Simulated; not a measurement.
Each is relaxed and computed with plane-wave PAW PBE. Which is the only metal?
(A) CaO, rock salt
(B) BAs, rock salt
(C) MgO, rock salt
(D) AlBN2, chalcopyrite

B, BAs, rock salt. BAs: metal; CaO: gap 3.66 eV (indirect); MgO: gap 4.46 eV (direct); AlBN2: gap 2.89 eV (direct). Typed or built starts, not in the databases checked: BAs, rock salt; AlBN2, chalcopyrite. Not the usual ambient phase: BAs, rock salt. All cells were relaxed under the symmetry of their starts (and spin orders); stability against distortions was not tested throughout. Scalar-relativistic: spin–orbit coupling is off unless named, which matters more the heavier the elements.

Potentials: the earlier of the program's two PAW sets.
